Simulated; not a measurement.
Input file for the unnamed code:

Unnamed-code input:
```yaml
crystal:
  lattice:
    - [0.0, 1.8139719532, 1.8139719532]
    - [1.8139719532, 0.0, 1.8139719532]
    - [1.8139719532, 1.8139719532, 0.0]
  atoms:
    - { symbol: Cu, position: [0.0, 0.0, 0.0] }
kpoints:
  mp_grid: { grid: [19, 19, 19] }
  band_path:
    path:
      - [[0.0, 0.0, 0.0], [0.5, 0.0, 0.5], [0.625, 0.25, 0.625]]  # Γ-X-U
      - [[0.375, 0.375, 0.75], [0.0, 0.0, 0.0], [0.5, 0.5, 0.5], [0.5, 0.25, 0.75], [0.5, 0.0, 0.5]]  # K-Γ-L-W-X
    npoints: 18
basis: { xc_grid: 2 }
hamiltonian:
  xc: pbe
  pseudopotentials: { paw: { folder: ./paw }, kind: paw }
scf:
  n_extra_bands: 8
  convergence: { dr2_threshold: 0.0000000001 }
  occupations: { method: gaussian, width: 0.1 }
checkpoint: { write: metal.run }
output:
  forces: true
  stress: true
  eigenvalues: true
  cutoff_correction: 700 eV
  dos:
    e_range: [-15.0, 12.0]
    de: 0.05
    nscf_kmesh: { grid: [29, 29, 29] }
    projected: { site_lists: { cell: [Cu] } }
```

Output (shortened):

```
Pseudopotentials: kind: paw
Pseudopotential: Cu, paw, valence charge 19
Functional definition: PBE
Crystal: 1 atoms, lattice volume = 11.938 Å³
Basis set: ecut = 420 eV, 259 PW (Γ), exchange–correlation on 36×36×36 points (8 copies of the dense FFT grid, shifted against one another)
Bands: 18, of which v1, the nominal top of the filled ones, is band 10 counted from 1 (9 counted from 0)
Symmetry: 48 space group operations
Space group: Fm-3m (ITA 225), of the structure as read, at distance tolerance 2.3e-5 Å
k-points: 220 of 6859
Initial density: superposition of atomic densities (chi_scale 0.1, normalization cell)
Initial wavefunctions: pseudopotential atomic-orbital guess
Eigensolver: davidson
Functional: x = pbe(κ = 0.804, μ = 0.2195149727645171), c = pbe(β = 0.06672455060314922)
SCF iter   1: F=—  HF=-6626.093666 eV  |F-HF|=—  |Δ(HF+E_count)|=         —  Δρ=2.66e-1  dr2=5.07e0  ethr=3.10e-3  ⟨swp⟩=5.0  Hψ=19068  notcnv=0  defer=191
all-band conjugate gradients solve this SCF's bands
preconditioner: auto → none
SCF iter   2: F=—  HF=-6625.198046 eV  |F-HF|=—  |Δ(HF+E_count)|=   8.96e-1  Δρ=3.71e-2  dr2=1.24e-1  ethr=3.10e-3  ⟨swp⟩=2.9  Hψ=8526  notcnv=0  defer=716
SCF iter   3: F=—  HF=-6625.185150 eV  |F-HF|=—  |Δ(HF+E_count)|=   1.29e-2  Δρ=1.85e-2  dr2=2.82e-2  ethr=6.54e-4  ⟨swp⟩=1.0  Hψ=4779  notcnv=0  defer=713
SCF iter   4: F=—  HF=-6625.182766 eV  |F-HF|=—  |Δ(HF+E_count)|=   2.38e-3  Δρ=1.02e-3  dr2=4.92e-5  ethr=1.48e-4  ⟨swp⟩=1.0  Hψ=3247  notcnv=0  defer=713
SCF iter   5: F=—  HF=-6625.182830 eV  |F-HF|=—  |Δ(HF+E_count)|=   6.41e-5  Δρ=1.09e-4  dr2=6.34e-7  ethr=2.59e-7  ⟨swp⟩=2.0  Hψ=4638  notcnv=0  defer=713
SCF iter   6: F=—  HF=-6625.182831 eV  |F-HF|=—  |Δ(HF+E_count)|=   7.96e-7  Δρ=3.33e-5  dr2=8.39e-8  ethr=3.34e-9  ⟨swp⟩=2.0  Hψ=5351  notcnv=0  defer=713
SCF iter   7: F=—  HF=-6625.182831 eV  |F-HF|=—  |Δ(HF+E_count)|=   8.12e-9  Δρ=1.31e-6  dr2=1.26e-10  ethr=4.42e-10  ⟨swp⟩=1.0  Hψ=3247  notcnv=0  defer=713
SCF iter   8: F=-6625.182831 eV  HF=-6625.182831 eV  |F-HF|=0.00e0  |Δ(HF+E_count)|=  7.28e-12  Δρ=3.94e-8  dr2=1.43e-13  ethr=1.00e-12  ⟨swp⟩=8.0  Hψ=15030  notcnv=0
SCF 1 converged in 8 iterations: F = -6625.182831 eV  dr2 = 1.43e-13
NSCF: frozen V_eff on 110 k-points
NSCF: frozen V_eff on 680 k-points
SCF converged after 8 iterations
Free energy (F): -6625.182831 eV
Harris-Foulkes:  -6625.182831 eV  (|F-HF|=0.00e0)
Internal energy: -6625.180717 eV  (E = F + TS)
E sigma→0 (E₀):  -6625.181774 eV
Entropy (-TS):   -0.002115 eV (-2.115 meV/atom)
Estimated correction to a cutoff of 700 eV: -0.002936 eV
Fermi energy:    16.183411 eV
--- Per-component energies (eV) ---
  E_band       = -371.085629
  E_kinetic    = 261.532309
  E_local      = -4523.753066  (includes V_loc(G=0)·N_el)
  E_nonlocal   = 889.768364
  E_hartree    = 1915.727648
  E_xc         = -68.926801
  E_vxc        = -88.998354  (∫ρ·V_xc dr)
  E_paw        = -1814.837528  (= ΣΔE_a)
  E_vpaw       = -741.090999  (= ΣTr[D̂ρ^β])
  E_aug_tail   = 0.000851  (compensation charges beyond the density's cutoff)
  E_ewald      = -3284.692492
  E_smearing   = -0.002115  (= −TS)
  E_closure    = 0.000000  (closes the sum)
  Σ components = -6625.182831   (vs F -6625.182831, Δ=0.00e0)
  [band-id]    e_kinetic+e_local+e_nonlocal+2·e_hartree+e_vxc+e_vpaw+e_augmentation_tail = -371.085601   (vs E_band -371.085629, Δ=2.80e-5)
--- Forces (eV/Å), atoms counted from 1 ---
  atom   1  Cu     0.00000000     0.00000000     0.00000000
  max |Σ_I F_I| component: 0.0 eV/Å
--- Stress (GPa, compression-positive) ---
        0.001271       0.000000       0.000000
        0.000000       0.001271       0.000000
        0.000000       0.000000       0.001271
  P = ⅓ Tr σ = 0.0013 GPa (0.013 kbar)
  The stress holds the Pulay correction. Without it, at fixed plane waves, as pw.x and ABINIT print it: P = -0.1183 GPa
  The stress includes an estimate of the error left by incomplete SCF convergence (largest component  0.0000 GPa; it does not cover the PAW one-centre terms).
--- Band table (eV; the first three rows and the last of 220) ---
  k-point 0: bands = ["-96.4297", "-53.7441", "-53.7441", "-53.7441", "6.8039", "13.1507", "13.1507", "13.1507", "13.9699", "13.9699", "38.6536", "41.1185", "41.1185", "41.1185", "43.5661", "43.5661", "43.5661", "47.2676"]
  k-point 1: bands = ["-96.4293", "-53.7468", "-53.7445", "-53.7445", "6.9040", "13.1293", "13.1699", "13.1699", "13.9623", "13.9623", "38.0568", "39.8617", "40.7806", "40.7806", "44.0493", "44.0493", "44.8615", "47.7914"]
  k-point 2: bands = ["-96.4282", "-53.7549", "-53.7457", "-53.7457", "7.2012", "13.0704", "13.2207", "13.2207", "13.9459", "13.9459", "35.7894", "39.3099", "40.1488", "40.1488", "45.0881", "45.0881", "45.4529", "49.1139"]
  k-point 219: bands = ["-96.4119", "-53.8147", "-53.8108", "-53.7833", "12.0455", "12.5381", "12.7395", "13.9331", "14.6642", "21.9459", "22.1428", "24.4045", "25.3332", "42.8840", "44.9479", "45.5735", "50.0083", "61.1810"]
  band table: 18 of 18 bands, residual norms ≤ 1.0e-3 eV
```

Cost: very roughly 11 core-seconds on shared cores.

The cell was relaxed with PBE under the symmetry of its start. No spin polarisation was allowed.

Potentials: the earlier of the program's two PAW sets.

The unnamed code is a plane-wave DFT program.
